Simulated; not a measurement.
## How far is this Te2Pd3 from the hull?

Level of theory: DFT PBE, scalar-relativistic, plane waves, PAW. Settings: cutoff 420 eV, Γ-centred meshes spaced at most about 0.3 Å⁻¹, and about 0.25 Å⁻¹ or finer for metals (2π included), Gaussian smearing. No spin polarisation.

Formation energies are uncorrected and refer to the elements' standard structures at the same level.

These are static total energies at zero pressure. These runs have no spin–orbit coupling, which can matter for Te. The reference form of Te is held partly by dispersion forces, which this level lacks.

The competitors are the elements and 7 reference phases of this chemical system (from databases or known types: Te2Pd, Te2Pd3, Te3Pd13, Te4Pd9, Te7Pd20, TePd, TePd3), relaxed at the same level; other known phases may be missing.

The candidate was reached from: Cu3Te2 type (P4mm).

```
Te Pd
1.0
     4.10340    0.00000    0.00000
     0.00000    4.10340    0.00000
     0.00000    0.00000    6.41241
Te Pd
2 3
Cartesian
  0.0000 0.0000 4.5907
  2.0517 2.0517 1.8488
  2.0517 0.0000 6.2911
  0.0000 2.0517 6.2911
  0.0000 0.0000 1.9470
```

Question: Where does it stand against these competitors?

Answer: Not stable. Its formation energy is -0.290 eV/atom. The lowest competing mixture at this composition is this:

```csv
phase,space group,source,share of atoms,ΔE_f (eV/atom)
TePd,P6_3/mmc (No. 194),Materials Project,0.4800,-0.350
Te4Pd9,P2_1/c (No. 14),Materials Project,0.5200,-0.308
```

The mixture lies at -0.328 eV/atom, and the candidate lies 38 meV/atom above it. The candidate matches no cell in the subsets of the Crystallography Open Database and the Materials Project at hand. Such a margin is small enough for a metastable phase. Whether it is a true minimum wasn't tested by phonons.
